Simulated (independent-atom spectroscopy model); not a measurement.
**X-ray reflectivity of Al₂O₃ / MoS₂ / SrTiO₃**

Calculated: specular X-ray reflectivity by Parratt recursion with Névot-Croce roughness and Henke factors; no beam divergence or background; θ is the grazing angle of incidence, not 2θ. Photon energy 10000 eV; layers from the top.

```
 layer  density (g/cm³)  thickness (nm)  roughness of its top (nm)
 Al₂O₃              3.7            9.19                       0.41
  MoS₂             4.99            6.38                       0.98
SrTiO₃             5.12       substrate                       0.92
```

(θ (°), log₁₀ R): (0.100, 0.00), (0.150, -0.01), (0.200, -0.02), (0.250, -0.23), (0.300, -1.93), (0.350, -1.89), (0.400, -1.96), (0.450, -2.14), (0.500, -2.41), (0.550, -2.77), (0.600, -3.11), (0.650, -3.26), (0.700, -3.28), (0.750, -3.32), (0.800, -3.42), (0.850, -3.57), (0.900, -3.76), (0.950, -3.95), (1.000, -4.09), (1.050, -4.17), (1.100, -4.22), (1.150, -4.29), (1.200, -4.39), (1.250, -4.52), (1.300, -4.64), (1.350, -4.75), (1.400, -4.84), (1.450, -4.93), (1.500, -5.01), (1.550, -5.09), (1.600, -5.18), (1.650, -5.28), (1.700, -5.38), (1.750, -5.47), (1.800, -5.56), (1.850, -5.65), (1.900, -5.73), (1.950, -5.82), (2.000, -5.91), (2.050, -6.00), (2.100, -6.09), (2.150, -6.18), (2.200, -6.27), (2.250, -6.36), (2.300, -6.45), (2.350, -6.54), (2.400, -6.63), (2.450, -6.73), (2.500, -6.82), (2.550, -6.91)

The reflectivity stays below one half from 0.3° on. Away from its ends the grid shows 1 minimum deeper than 0.02 in log₁₀ R, and log₁₀ R is -6.9 at 2.55°.
